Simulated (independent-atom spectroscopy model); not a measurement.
Calculated by the mixture rule from the Elam, Ravel and Sieber tables (narrow beam). Densities come from database cells, mostly DFT-relaxed, and some compounds are hypothetical. Photon energy 356 keV.

Q: Order these materials by narrow-beam half-value layer (mm), smallest first.
A. Li₂VSiCO₇ (2.645 g/cm³)
B. Cu (8.96 g/cm³)
C. K₂SmP₂S₇ (2.448 g/cm³)
D. Sr₂InPt₂ (9.087 g/cm³)
E. NdMg₃ (3.574 g/cm³)
F. LaMo₆S₈ (5.721 g/cm³)

A: D (3.84), B (7.69), F (10.3), E (13.5), C (23.2), A (26.7).
